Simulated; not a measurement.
## Bi on a Lu site in LuPt3

Computed with a plane-wave PAW code (scalar-relativistic, PAW set soft_2): PBE, no spin polarisation, 420 eV cutoff, k-mesh 3×3×3.

The relaxed host crystal (no gap at this level of theory):

```cif
data_structure
_symmetry_space_group_name_H-M 'P 1'
_symmetry_Int_Tables_number 1
_cell_length_a 4.0859
_cell_length_b 4.0859
_cell_length_c 4.0859
_cell_angle_alpha 90.000
_cell_angle_beta 90.000
_cell_angle_gamma 90.000
_cell_volume 68.21
loop_
_atom_site_label
_atom_site_type_symbol
_atom_site_fract_x
_atom_site_fract_y
_atom_site_fract_z
_atom_site_occupancy
Lu1 Lu 0.00000 0.00000 0.00000 1
Pt1 Pt 0.00000 0.50000 0.50000 1
Pt2 Pt 0.50000 0.50000 0.00000 1
Pt3 Pt 0.50000 0.00000 0.50000 1
```

Supercell of 32 atoms, rows of the matrix [[2,0,0],[0,2,0],[0,0,2]] times the cell vectors; Bi on a Lu site at (0.000, 0.000, 0.000) in fractions of the cell above. Atoms are relaxed at the host's cell, from a start shaken by 0.03 Å near the defect. The cell loses 1 of its 8 Lu, so this is a heavily doped crystal.

**Question.** How does the lattice relax around the defect?

**Answer.** Distances from the Bi atom (Å), by shell of the perfect crystal:

| shell | perfect crystal | relaxed, charge 0 |
| --- | --- | --- |
| 12 Pt | 2.89 | 2.92 |

```
charge  gap of the cell on the mesh (eV)
     0                              0.00
```


Caveats: small supercell, so energies and levels can be off by tenths of an eV; one random start near the defect, so other minima are possible.

Wall-clock times, where recorded: PBE cell relaxation (4 atoms), 4.3 s; PBE single point (32 atoms), 5.5 s; PBE relaxation (32 atoms), 3.2 min. They ran on 8 threads of Intel Xeon 6975P-C (Granite Rapids). Launch command: `dft run input.yaml --threads 8 --pin off --max-ram 14336MiB --backend cpu --events-out ev --progress --plain --runs-dir out`. The times give a sense of scale, and aren't a controlled comparison. The machines were shared with other jobs. The program was a development build.
